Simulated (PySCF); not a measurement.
A molecule has these computed properties:

- orbital gap (B3LYP/def2-TZVPD, PySCF; gas phase, geometry B3LYP-D3(BJ)/def2-TZVPD) = 3.45 eV
- mean static polarisability (M06-2X/def2-TZVPD, PySCF; gas phase, geometry PBE0-D3(BJ)/def2-TZVPD) = 38.2 bohr³
- dipole moment (B3LYP/def2-TZVPD, PySCF; gas phase, geometry PBE0-D3(BJ)/def2-TZVPD) = 0.26 D
- orbital gap (PBE/def2-TZVPD, PySCF; gas phase, geometry B3LYP-D3(BJ)/def2-TZVPD) = 1.94 eV
- dipole moment (PBE/def2-TZVPD, PySCF; gas phase, geometry PBE0-D3(BJ)/def2-TZVPD) = 0.20 D
- mean static polarisability (B3LYP/def2-TZVPD, PySCF; gas phase, geometry PBE0-D3(BJ)/def2-TZVPD) = 38.0 bohr³
- highest occupied level (B3LYP/def2-TZVPD, PySCF; gas phase, geometry B3LYP-D3(BJ)/def2-TZVPD) = -6.77 eV
- dipole moment (M06-2X/def2-TZVPD, PySCF; gas phase, geometry PBE0-D3(BJ)/def2-TZVPD) = 0.09 D
- mean static polarisability (PBE/def2-TZVPD, PySCF; gas phase, geometry PBE0-D3(BJ)/def2-TZVPD) = 38.7 bohr³

Problem. Which substance is it?
A. H2Ge (SMILES [GeH2])
B. H2Ge⁺ (SMILES [GeH2], charge +1, multiplicity 2)
C. HGe⁺ (SMILES [GeH], charge +1)
D. CH5BrGe (SMILES [CH3][GeH2][Br])

Solution. A, H2Ge (SMILES [GeH2]). The others differ: HGe⁺ (SMILES [GeH], charge +1) has highest occupied level -14.92 eV (B3LYP/def2-TZVPD, PySCF; gas phase, geometry PBE0-D3(BJ)/def2-TZVPD) and mean static polarisability 21.4 bohr³ (PBE/def2-TZVPD, PySCF); H2Ge⁺ (SMILES [GeH2], charge +1, multiplicity 2) has mean static polarisability 23.0 bohr³ (M06-2X/def2-TZVPD, PySCF; gas phase, geometry ωB97X-D3(BJ)/def2-TZVPD) and mean static polarisability 23.4 bohr³ (PBE/def2-TZVPD, PySCF; gas phase, geometry ωB97X-D3(BJ)/def2-TZVPD); CH5BrGe (SMILES [CH3][GeH2][Br]) has dipole moment 2.38 D (PBE/def2-TZVPD, PySCF; gas phase, geometry PBE0-D3(BJ)/def2-SVP) and orbital gap 5.50 eV (PBE/def2-TZVPD, PySCF; gas phase, geometry PBE0-D3(BJ)/def2-SVP).
